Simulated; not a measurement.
HfTiO4:
```cif
data_Hf4O16Ti4
_chemical_formula_sum 'Hf4 Ti4 O16'
_space_group_name_H-M_alt 'Pbcn'
_space_group_IT_number 60
_space_group_name_Hall '-P 2n 2ab'
_cell_length_a 4.66931
_cell_length_b 11.78902
_cell_length_c 4.93677
_cell_angle_alpha 90.000
_cell_angle_beta 90.000
_cell_angle_gamma 90.000
loop_
_space_group_symop_operation_xyz
  'x, y, z'
  '-x, -y, -z'
  '-x+1/2, -y+1/2, z+1/2'
  'x+1/2, y+1/2, -z+1/2'
  'x+1/2, -y+1/2, -z'
  '-x+1/2, y+1/2, z'
  '-x, y, -z+1/2'
  'x, -y, z+1/2'
loop_
_atom_site_label
_atom_site_type_symbol
_atom_site_symmetry_multiplicity
_atom_site_Wyckoff_symbol
_atom_site_fract_x
_atom_site_fract_y
_atom_site_fract_z
_atom_site_occupancy
Hf1 Hf 4 c 0.00000 0.16837 0.25000 1
Ti1 Ti 4 c 0.00000 0.42886 0.25000 1
O1 O 8 d 0.26836 0.05337 0.07340 1
O2 O 8 d 0.22102 0.31214 0.08410 1
```

Relaxed at zero pressure with DFT-r²SCAN with PAW potentials.

**Question.** The volume is raised by 3 % and shape and atoms relax at that volume. What pressure results, and how do the axes share the change?

**Answer.** -6.2 GPa; a 1.3 %, b 0.8 %, c 0.9 %; the energy rises by 7 meV/atom.

**Question.** The gap sampled on the k-mesh is 3.54 eV before. And after?

**Answer.** 3.47 eV.

**Question.** Give the new structure.

**Answer.** 
Space group Pbcn (No. 60); a = 4.729 Å, b = 11.882 Å, c = 4.981 Å, α = 90.00°, β = 90.00°, γ = 90.00°

| atom | site | symmetry | x | y | z |
|---|---|---|---|---|---|
| Hf | 4c | .2. | 0.0000 | 0.1684 | 0.2500 |
| Ti | 4c | .2. | 0.0000 | 0.4287 | 0.2500 |
| O | 8d | 1 | 0.2698 | 0.0544 | 0.0738 |
| O | 8d | 1 | 0.2182 | 0.3125 | 0.0831 |

The phase is kept; no other phase was compared at this pressure.

The start of the workflow was typed in or built on a structure type; neither database checked (COD, Materials Project) lists it. Whether it is the stable phase at ambient conditions was not checked. Symmetry was held in the r²SCAN relaxation; whether a distortion lowers the energy is not shown. The workflow began spin-polarised and lost its moments. Scalar-relativistic: spin–orbit coupling is off unless named, which matters more the heavier the elements.

Potentials: the later of the program's two PAW sets.
